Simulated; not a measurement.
YN:
```cif
data_N4Y4
_chemical_formula_sum 'Y4 N4'
_space_group_name_H-M_alt 'Fm-3m'
_space_group_IT_number 225
_space_group_name_Hall '-F 4 2 3'
_cell_length_a 4.89574
_cell_length_b 4.89574
_cell_length_c 4.89574
_cell_angle_alpha 90.000
_cell_angle_beta 90.000
_cell_angle_gamma 90.000
loop_
_atom_site_label
_atom_site_type_symbol
_atom_site_symmetry_multiplicity
_atom_site_Wyckoff_symbol
_atom_site_fract_x
_atom_site_fract_y
_atom_site_fract_z
_atom_site_occupancy
Y1 Y 4 a 0.00000 0.00000 0.00000 1
N1 N 4 b 0.50000 0.50000 0.50000 1
```
(The calculation used a cell of 2 atoms; values per cell refer to that cell.)

Relaxed with r²SCAN.

Q: Give the optical modes at the zone centre with their infrared and Raman activity from DFPT, r²SCAN (plane waves, PAW).

A: Transverse frequencies, without the LO–TO term; a row sums one degenerate level.

```tsv
ω (cm⁻¹)	degeneracy	IR ((D/Å)²/amu)	Raman (Å⁴/amu)	activity	symmetry
194	3	105.27	0	IR	T1u
```

Q: How high does the top mode go among those that the LO–TO term moves?

A: 552 cm⁻¹ for q along x.

Symmetry was held in the r²SCAN relaxation; of distortions, only those at the zone centre were tested. No spin polarisation was allowed.

Potentials: the later of the program's two PAW sets.
